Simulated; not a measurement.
Relaxation of LiZn₂

The calculation used DFT PBEsol, scalar-relativistic, plane waves, PAW. (420 eV cutoff, 12×12×14 k-mesh, Gaussian smearing of 0.10 eV, no spin polarisation)

What was changed in NaHg2: Hg → Zn, Na → Li on all its sites, cell and atoms relaxed.

Command:

```bash
dft run input.yaml --threads 1 --pin off --max-ram 2560MiB --backend cpu --events-out ev --progress --plain --runs-dir out
```

Input:

```yaml
crystal:
  lattice:
    - [4.5824370915, 0.0, 0.0]
    - [-2.2912185457, 3.9685069325, 0.0]
    - [0.0, 0.0, 2.8631967432]
  atoms:
    - { symbol: Li, position: [0.0, 0.0, 0.0] }
    - { symbol: Zn, position: [0.3333333333, 0.6666666667, 0.5] }
    - { symbol: Zn, position: [0.6666666667, 0.3333333333, 0.5] }
basis:
  ecutwfc: 420
kpoints:
  mp_grid: { grid: [12, 12, 14] }
hamiltonian:
  xc: pbesol
scf:
  occupations: { method: gaussian, width: 0.1 }
output:
  forces: true
  stress: true
  eigenvalues: true
relax:
  adjacent_minimum: "off"
  f_tol: 0.01
  max_steps: 60
  cell: { stress_tol: 0.1 }
```

F is the free energy. Steps run on the plane waves of an earlier cell, but the last one, and at times one on the way, on a freshly chosen basis, so a repeated geometry can differ a little in energy.

Steps:

| step | F − F(1) (eV) | largest force component (eV/Å) | V (Å³/atom) | P (GPa) |
| --- | --- | --- | --- | --- |
| 1 | 0.0000 | 0.000 | 17.356 | -6.85 |
| 2 | -0.2071 | 0.000 | 15.225 | -2.91 |
| 3 | -0.2272 | 0.000 | 13.834 | 1.96 |
| 4 | -0.2358 | 0.000 | 14.377 | -0.24 |
| 5 | -0.2363 | 0.000 | 14.308 | -0.05 |
| 6 | -0.2363 | 0.000 | 14.302 | 0.00 |
| 7 | -0.2341 | 0.000 | 14.302 | -0.02 |

Relaxed structure:

```xyz
3
Lattice="4.3369 0.0000 0.0000 -2.1685 3.7559 0.0000 0.0000 0.0000 2.6340" Properties=species:S:1:pos:R:3 pbc="T T T"
Li    0.0000    0.0000    0.0000
Zn    0.0000    2.5039    1.3170
Zn    2.1685    1.2520    1.3170
```

It takes space group P6/mmm (No. 191, hexagonal). Conventional cell: a = 4.337 Å, b = 4.337 Å, c = 2.634 Å, α = 90.00°, β = 90.00°, γ = 120.00°. Around Li (site symmetry 6/mmm) lie 2 Li at 2.63 Å and 12 Zn at 2.83 Å. Zn (site symmetry -6m2) has 5 Zn at 2.50 to 2.63 Å and 6 Li at 2.83 Å as nearest neighbours.

The run converged. Time: 62 s on 1 thread of Arm Neoverse V2 (shared host), peak memory 0.42 GiB.